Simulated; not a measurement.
input.yaml:

```yaml
crystal:
  lattice:
    - [4.5533224472, 0.0, 0.0]
    - [-2.2766612236, 3.9432929109, 0.0]
    - [0.0, 0.0, 8.1803339685]
  atoms:
    - { symbol: Ac, position: [0.3333333333, 0.6666666667, 0.25] }
    - { symbol: Ac, position: [0.6666666667, 0.3333333333, 0.75] }
    - { symbol: Te, position: [0.0, 0.0, 0.0] }
    - { symbol: Te, position: [0.0, 0.0, 0.5] }
basis:
  ecutwfc: 600
  ecutrho_ratio: 5
kpoints:
  mp_grid: { grid: [8, 8, 4] }
hamiltonian:
  xc: lda
scf:
  occupations: { method: gaussian, width: 0.05 }
output:
  forces: true
  stress: true
  eigenvalues: true
relax:
  f_tol: 0.01
  max_steps: 40
  cell: { stress_tol: 0.1, fix: [volume] }
```

The cell came from substitution into a structure type; whether the compound takes it is for experiment to say.

Problem. Predict the main results.

Solution. Energy lowered by 0.1 meV/atom, pressure -2.1 GPa, gap on the mesh zero (metallic) (LDA, scalar-relativistic).

What the program printed, in part:

```
Pseudopotentials: kind: paw
Pseudopotential: Ac, paw, valence charge 21, recommended cutoff 590 eV (normal), Ac.paw
Pseudopotential: Te, paw, valence charge 16, recommended cutoff 420 eV (normal), Te.paw
Crystal: 4 atoms, lattice volume = 146.879 Å³
Basis set: ecut = 600 eV, 4899 PW (Γ)
Bands: 45, of which v1, the nominal top of the filled ones, is band 37 counted from 1 (36 counted from 0)
Symmetry: 24 space group operations
Space group: P63/mmc (ITA 194), of the structure as read, at distance tolerance 5.3e-5 Å
k-points: 30 of 256
Initial density: superposition of atomic densities (chi_scale 0.1, normalization cell, long waves kept (reshape's long-wave potential 0.00 eV rms))
Initial wavefunctions: pseudopotential atomic-orbital guess
Functional: x = slater, c = lda
```

SCF trace (energy estimate counted from the last row; the run made several SCF loops, for ionic steps, more bands or searches for a lower state, numbered loop.iteration):
```tsv
iteration	ΔE (eV)	density residual (eV)
1.1	-2.293	5.88e0
1.2	-0.395	9.96e-1
1.3	-0.017	4.00e-2
1.4	-6.1e-04	3.99e-3
1.5	3.8e-04	3.11e-4
1.6	4.6e-04	1.85e-5
1.7	3.2e-04	1.91e-6
1.8	3.2e-04	1.34e-7
1.9	3.2e-04	6.29e-9
2.1	1.3e-04	3.68e-5
2.2	1.4e-04	1.78e-5
2.3	0.000	4.24e-7
2.4	0.000	6.33e-8
2.5	0.000	1.67e-9
3.1	1.4e-04	1.57e-8
3.2	1.0e-06	4.20e-9
3.3	0.000	1.71e-10
3.4	0.000	6.30e-11
```

```
SCF converged after 4 iterations
Free energy (F): -45012.790794 eV
E sigma→0 (E₀):  -45012.787659 eV
Entropy (-TS):   -0.006269 eV (-1.567 meV/atom)
Fermi energy:    12.334592 eV
--- Forces (eV/Å), atoms counted from 1 ---
  atom   1  Ac     0.00000000     0.00000000     0.00000000
  atom   2  Ac     0.00000000     0.00000000     0.00000000
  atom   3  Te     0.00000000     0.00000000     0.00000000
  atom   4  Te     0.00000000     0.00000000     0.00000000
--- Stress (GPa, compression-positive) ---
       -2.066704       0.000000       0.000000
        0.000000      -2.066704       0.000000
        0.000000       0.000000      -2.169296
  P = ⅓ Tr σ = -2.1009 GPa (-21.009 kbar)
--- Band table (eV; the first three rows and the last of 30) ---
  k-point 0: bands = ["-62.8743", "-62.8743", "-62.8743", "-62.8743", "-62.8720", "-62.8720", "-62.8626", "-62.8626", "-62.8626", "-62.8626", "-24.9470", "-24.9470", "-24.9463", "-24.9463", "-24.9291", "-24.9260", "-24.9260", "-24.9257", "-24.9257", "-24.9256", "-23.8167", "-23.8089", "-4.0493", "-3.4701", "-3.3330", "-3.3330", "-3.3298", "-3.3298", "-0.1208", "1.2708", "6.7339", "9.1885", "9.1885", "9.4437", "9.4437", "10.3791", "11.8277", "12.2485", "12.7944", "12.7944", "13.2608", "13.2608", "13.4931", "15.4715", "15.7202"]
  k-point 1: bands = ["-62.8743", "-62.8743", "-62.8743", "-62.8743", "-62.8720", "-62.8720", "-62.8626", "-62.8626", "-62.8626", "-62.8626", "-24.9469", "-24.9469", "-24.9464", "-24.9464", "-24.9286", "-24.9262", "-24.9260", "-24.9260", "-24.9257", "-24.9257", "-23.8155", "-23.8100", "-3.9783", "-3.5730", "-3.3325", "-3.3325", "-3.3303", "-3.3303", "0.0770", "1.0482", "7.1166", "9.2073", "9.2073", "9.3838", "9.3838", "9.4050", "12.3282", "12.8874", "13.0807", "13.0807", "13.4989", "13.4989", "13.5718", "14.2160", "14.8599"]
  k-point 2: bands = ["-62.8743", "-62.8743", "-62.8743", "-62.8743", "-62.8720", "-62.8720", "-62.8626", "-62.8626", "-62.8626", "-62.8626", "-24.9467", "-24.9467", "-24.9467", "-24.9467", "-24.9274", "-24.9274", "-24.9259", "-24.9259", "-24.9259", "-24.9259", "-23.8128", "-23.8128", "-3.7909", "-3.7909", "-3.3314", "-3.3314", "-3.3314", "-3.3314", "0.5510", "0.5510", "8.1026", "8.1026", "9.2758", "9.2758", "9.2758", "9.2758", "13.0675", "13.0675", "13.5915", "13.5915", "13.8010", "13.8010", "13.8010", "13.8010", "14.2253"]
  k-point 29: bands = ["-62.8743", "-62.8743", "-62.8743", "-62.8743", "-62.8720", "-62.8720", "-62.8626", "-62.8626", "-62.8626", "-62.8626", "-24.9503", "-24.9503", "-24.9467", "-24.9467", "-24.9270", "-24.9270", "-24.9257", "-24.9257", "-24.9256", "-24.9256", "-23.7956", "-23.7956", "-3.7918", "-3.7918", "-3.6143", "-3.6143", "-3.4573", "-3.4573", "0.7780", "0.7780", "7.6570", "7.6570", "8.7158", "8.7158", "9.2418", "9.2418", "12.7227", "12.7227", "13.9410", "13.9410", "14.6235", "14.6235", "15.5055", "15.5055", "15.7029"]
--- Relaxed structure (2 steps of the walk, 2 accepted, 1 SCFs on fresh bases) ---
  F+E_penalty+E_count = -45012.79079380 eV   max|allowed force component| = 7.170e-17 eV/Å   (the final SCF, on the basis selected at the relaxed cell)
  cell:  # Å, volume = 146.8786 Å³
    - [4.55921, 0.0, 0.0]
    - [-2.27960, 3.94839, 0.0]
    - [0.0, 0.0, 8.15924]
  atoms:
    - { symbol: Ac, position: [0.33333, 0.66667, 0.25000] }
    - { symbol: Ac, position: [0.66667, 0.33333, 0.75] }
    - { symbol: Te, position: [0.00000, 0.00000, 0.0] }
    - { symbol: Te, position: [0.00000, 0.00000, 0.50000] }
```

Absolute energies hang on the potentials; compare differences alone.

Spin–orbit coupling, which matters for such heavy elements, is left out.

Wall time of the runs with 4 atoms in the input: LDA fixed-volume relaxation, 31 s; LDA single point, 44 s. They ran on 4 threads (processor not recorded). Each time covers all that its run computed. The program was a development build.
